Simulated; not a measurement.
Given:

AlN:
```xyz
12
Lattice="3.1182 0.0000 0.0000 -1.5591 2.7004 0.0000 0.0000 0.0000 15.1987" Properties=species:S:1:pos:R:3 pbc="T T T"
Al     0.0000     0.0000    15.1932
Al     0.0000     0.0000     7.5939
Al     1.5591     0.9001    12.6739
Al     0.0000     1.8003     5.0746
Al     1.5591     0.9001     2.5341
Al     0.0000     1.8003    10.1334
N      0.0000     0.0000    13.2912
N      0.0000     0.0000     5.6919
N      1.5591     0.9001    10.7611
N      0.0000     1.8003     3.1618
N      1.5591     0.9001     0.6218
N      0.0000     1.8003     8.2211
```

This is the PBE-relaxed structure.

All from the unnamed program at the PBE level (PAW), unless another level is named. Estimate the static dielectric constant ε0 (ions relaxed, cell fixed).

8.55 (xx = yy), 9.04 (zz).

And the electronic dielectric constant ε∞ (DFPT)?

4.58 (xx = yy), 4.68 (zz).

Give the Bader charges.

Al +2.42 to +2.43, N -2.43 to -2.42 e.

Space group P6_3mc. The cell is a constructed one: a structure type filled with these elements. Its sites differ from those of the usual phase in this space group: another stacking or structure type. Symmetry was held in the PBE relaxation; phonons on a q-mesh show no instability.

Potentials: the later of the program's two PAW sets.
